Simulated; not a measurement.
Relaxed-ion elastic tensor of SiRu (CsCl type, space group No. 221) in GPa (Voigt order), DFT-LDA with PAW potentials; density 8.86 g/cm³, 12.11 Å³ per atom.

```tsv
	1	2	3	4	5	6
1	559	153	153	0.0	0.0	0.0
2	153	559	153	0.0	0.0	0.0
3	153	153	559	0.0	0.0	0.0
4	0.0	0.0	0.0	88.0	0.0	0.0
5	0.0	0.0	0.0	0.0	88.0	0.0
6	0.0	0.0	0.0	0.0	0.0	88.0
```

**Question.** Is the crystal mechanically stable?

**Answer.** Yes: the smallest eigenvalue of C is 88.0 GPa.

**Question.** Work out the Voigt, Reuss and Hill averages.

**Answer.** K_V = 288, K_R = 288, K_H = 288; G_V = 134, G_R = 114, G_H = 124 GPa.

**Question.** Give Young's modulus, Poisson's ratio, Pugh's ratio and the universal anisotropy index.

**Answer.** E = 9KG/(3K + G) = 325 GPa; ν = 0.31; K/G = 2.33 (ductile by the Pugh limit of 1.75); A_U = 5G_V/G_R + K_V/K_R − 6 = 0.89.

**Question.** Estimate the sound speeds and the Debye temperature.

**Answer.** v_l = √((K + 4G/3)/ρ) = 7160 m/s, v_t = √(G/ρ) = 3740 m/s, mean 4190 m/s; Θ = (h/k)(3n/4πV)^(1/3) v_m = 543 K.

**Question.** Give the Zener ratio and Young's modulus along [100], [110] and [111].

**Answer.** A = 2C44/(C11 − C12) = 0.43; 1/E = S11 − 2(S11 − S12 − S44/2)Γ with Γ = 0, 1/4, 1/3 gives 494, 275, 240 GPa.

Space group Pm-3m (CsCl type). The first step of the workflow began from a Materials Project structure, measured or hypothetical; the Crystallography Open Database copy checked does not list it. Its standing as an ambient phase is unchecked. The cell was relaxed with LDA under the symmetry of its start; its stability against distortions is not shown here. The run is not spin-polarised. As this level gives no gap, shear constants depend on the k-mesh and smearing (Fermi–Dirac, 0.1 eV here).

Potentials: the earlier of the program's two PAW sets. The files were generated under PBE; for other functionals the program regenerates the frozen cores, and for LDA and PBEsol the local potential too.
